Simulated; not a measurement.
Unnamed-code input:

Unnamed-code input:
```yaml
crystal:
  lattice:
    - [2.0056599951, 1.1579683381, 6.545877]
    - [-2.0056599951, 1.1579683381, 6.545877]
    - [0.0, -2.3159366761, 6.545877]
  atoms:
    - { symbol: Al, position: [0.00024, 0.00024, 0.00024] }
    - { symbol: Ga, position: [0.499863, 0.499863, 0.499863] }
    - { symbol: As, position: [0.875157, 0.875157, 0.875157] }
    - { symbol: As, position: [0.374723, 0.374723, 0.374723] }
kpoints:
  mp_grid: { grid: [8, 8, 8] }
hamiltonian:
  xc: r2scan
  pseudopotentials: { paw: { folder: ./paw }, kind: paw }
scf:
  occupations: { method: gaussian, width: 0.01 }
relax:
  f_tol: 0.01
  max_steps: 60
  cell: { stress_tol: 0.008 }
output: { eigenvalues: true }
```

Output (shortened):

```
Relaxation: its limit of steps is 60 (relax.max_steps)
basis.fft_grid_basis auto: the FFT boxes are laid along the combinations [[1, 0, -1], [0, 1, -1], [0, 0, 1]] of the cell's own vectors, 4.011, 4.011 and 6.943 …
Pseudopotentials: kind: paw
Pseudopotential: Al, paw, valence charge 3
Pseudopotential: Ga, paw, valence charge 13
Pseudopotential: As, paw, valence charge 15
Functional definition: r2SCAN
Crystal: 4 atoms, lattice volume = 91.216 Å³
Basis set: ecut = 500 eV, 2309 PW (Γ), FFT grids on a1−a3, a2−a3, a3, exchange–correlation on 120×120×216 points (64 copies of the dense FFT grid, shifted against one another)
Bands: 28, of which v1, the nominal top of the filled ones, is band 23 counted from 1 (22 counted from 0)
Symmetry: 6 space group operations
Space group: R3m (ITA 160), of the structure as read, at distance tolerance 4.5e-5 Å
k-points: 65 of 512 (time reversal used)
PAW frozen core: Al, regenerated for the run's functional
PAW frozen core: Ga, regenerated for the run's functional
PAW frozen core: As, regenerated for the run's functional
Initial density: superposition of atomic densities (chi_scale 0.1, normalization cell, long waves kept (reshape's long-wave potential 0.04 eV rms))
Initial wavefunctions: pseudopotential atomic-orbital guess
Eigensolver: davidson
Functional: x = r2scan, c = r2scan; τ floored in thin density (d = 2e-4 eV/Å³)
all-band conjugate gradients solve this SCF's bands
SCF 1 converged in 9 iterations: F = -14062.015522 eV  dr2 = 1.17e-8
relax step   1: F+E_penalty+E_count = -14062.01552234 eV  Δ(F+E_penalty+E_count) = +0.000e0 eV  max|allowed force component| = 1.942e-2 eV/Å  Δτ_max = 0.0000 Å  P = +0.018 GPa  Ω = 91.216 Å³  (9 SCF iters, dr2 threshold 1.00e-7 eV, accepted)
density extrapolation: transplant  |δρ|_rms = 4.262e-2 e/Å³  SAD shift = 6.061e-3 e/Å³
Crystal: 4 atoms, lattice volume = 91.237 Å³
Initial density: handed on by an earlier stage of this run
Initial wavefunctions: those handed on with the density
SCF 2 converged in 5 iterations: F = -14062.015547 eV  dr2 = 7.53e-9
relax step   2: F+E_penalty+E_count = -14062.01554717 eV  Δ(F+E_penalty+E_count) = -2.483e-5 eV  max|allowed force component| = 2.634e-3 eV/Å  Δτ_max = 0.0013 Å  P = +0.001 GPa  Ω = 91.237 Å³  energy of the carried Pulay correction = -3.432e-6 eV  (5 SCF …
Crystal: 4 atoms, lattice volume = 91.237 Å³
Initial wavefunctions: pseudopotential atomic-orbital guess (no wavefunctions were taken with the density)
SCF 3 converged in 6 iterations: F = -14062.015550 eV  dr2 = 4.25e-13
relax step   3: F+E_penalty+E_count = -14062.01554971 eV  Δ(F+E_penalty+E_count) = -2.541e-6 eV  max|allowed force component| = 2.596e-3 eV/Å  Δτ_max = 0.0000 Å  P = +0.001 GPa  Ω = 91.237 Å³  stress off target by 2.30e-3 GPa  SCF on the basis re-selected at …
SCF converged after 6 iterations
Free energy (F): -14062.015550 eV
Harris-Foulkes:  -14062.015550 eV  (|F-HF|=3.64e-12)
Internal energy: -14062.015550 eV  (E = F + TS)
E sigma→0 (E₀):  -14062.015550 eV
Fermi energy:    7.376215 eV
--- Per-component energies (eV) ---
  E_band       = -630.992762
  E_kinetic    = 329.931596
  E_local      = -6410.193812  (includes V_loc(G=0)·N_el)
  E_nonlocal   = -867.853696
  E_hartree    = 3611.667286
  E_xc         = -225.142682
  E_vxc        = -246.033461  (∫ρ·V_xc dr)
  E_paw        = -6530.923898  (= ΣΔE_a)
  E_vpaw       = -672.562125  (= ΣTr[D̂ρ^β])
  E_aug_tail   = 0.000072  (compensation charges beyond the density's cutoff)
  E_vtau       = 12.384080  (kinetic-family band-sum trace: ∫τ·v_τ [+ j·A + Jᵃ·Aᵃ] dr)
  E_ewald      = -3965.872454
  E_core_change = -3.627962  (= ΣΔE_core)
  E_smearing   =  0.000000  (= −TS)
  E_closure    = 0.000000  (closes the sum)
  Σ components = -14062.015550   (vs F -14062.015550, Δ=0.00e0)
--- Forces (eV/Å), atoms counted from 1 ---
  atom   1  Al     0.00000000     0.00000000    -0.00034035
  atom   2  Ga     0.00000000     0.00000000     0.00259379
  atom   3  As     0.00000000     0.00000000    -0.00196074
  atom   4  As     0.00000000     0.00000000    -0.00030353
  max |Σ_I F_I| component: 1.08e-5 eV/Å
--- Stress (GPa, compression-positive) ---
        0.000372       0.000000       0.000000
        0.000000       0.000372       0.000000
        0.000000       0.000000       0.002299
  P = ⅓ Tr σ = 0.0010 GPa (0.010 kbar)
  The stress holds the Pulay correction. Without it, at fixed plane waves, as pw.x and ABINIT print it: P = -0.0253 GPa
  The stress includes an estimate of the error left by incomplete SCF convergence (largest component 0.0000 GPa).
--- Band table (eV; the first three rows and the last of 65) ---
  k-point 0: bands = ["-28.7909", "-28.7909", "-28.7685", "-28.7651", "-28.7651", "-28.6336", "-28.6204", "-28.6204", "-28.6020", "-28.6020", "-8.3341", "-8.2793", "-8.2793", "-8.2070", "-8.2070", "-6.0287", "-4.3621", "0.4772", "5.6587", "5.6587", "6.6790", …
  k-point 1: bands = ["-28.7909", "-28.7907", "-28.7683", "-28.7651", "-28.7651", "-28.6334", "-28.6205", "-28.6204", "-28.6020", "-28.6018", "-8.3350", "-8.2840", "-8.2751", "-8.2091", "-8.2065", "-5.8671", "-4.2629", "0.5944", "4.6118", "5.2993", "5.4688", …
  k-point 2: bands = ["-28.7910", "-28.7902", "-28.7680", "-28.7653", "-28.7651", "-28.6331", "-28.6207", "-28.6204", "-28.6020", "-28.6013", "-8.3437", "-8.2878", "-8.2657", "-8.2139", "-8.2048", "-5.4086", "-4.0200", "0.8107", "3.2271", "3.4964", "5.0969", …
  k-point 64: bands = ["-28.7909", "-28.7909", "-28.7685", "-28.7651", "-28.7651", "-28.6336", "-28.6204", "-28.6204", "-28.6020", "-28.6020", "-8.3361", "-8.2793", "-8.2793", "-8.2069", "-8.2069", "-5.5139", "-5.2023", "2.5976", "3.2367", "5.9398", "5.9398", …
  band table: 28 of 28 bands, residual norms ≤ 1.0e-3 eV
--- Relaxed structure (2 steps of the walk, 2 accepted, 1 SCFs on fresh bases) ---
  F+E_penalty+E_count = -14062.01554971 eV   max|allowed force component| = 2.596e-3 eV/Å   (the final SCF, on the basis selected at the relaxed cell)
to start a new deck from the relaxed geometry:
  cell:  # Å, volume = 91.2373 Å³
    - [2.0055966700182695, 1.1579317773375373, 6.547788381896002]
    - [-2.0055966700182695, 1.1579317773375373, 6.547788381896002]
    - [0.0, -2.3158635546250594, 6.547788381904846]
  atoms:
    - { symbol: Al, position: [0.00030198632435105054, 0.00030198632435105054, 0.0003019863243510506] }
    - { symbol: Ga, position: [0.4997945816886298, 0.4997945816886298, 0.49979458168862967] }
    - { symbol: As, position: [0.8751334399508882, 0.8751334399508882, 0.875133439950888] }
    - { symbol: As, position: [0.3747529920361311, 0.3747529920361311, 0.374752992036131] }
```

Cost: very roughly 2.8 core-minutes on shared cores.

The workflow started from a Materials Project entry (that database holds measured and hypothetical structures alike); the Crystallography Open Database copy checked does not list it. With Al and Ga taken as one species the cell has the higher symmetry F-43m, so it may be an ordered model of a mixed-site phase. Whether it is the stable phase at ambient conditions was not checked. The r²SCAN relaxation kept the symmetry of its start; whether a distortion lowers the energy is not shown. Scalar-relativistic: spin–orbit coupling is off unless named, which matters more the heavier the elements.

Potentials: the earlier of the program's two PAW sets. The files were generated under PBE; for other functionals the program regenerates the frozen cores, and for LDA and PBEsol the local potential too.

The unnamed code is a plane-wave DFT program.
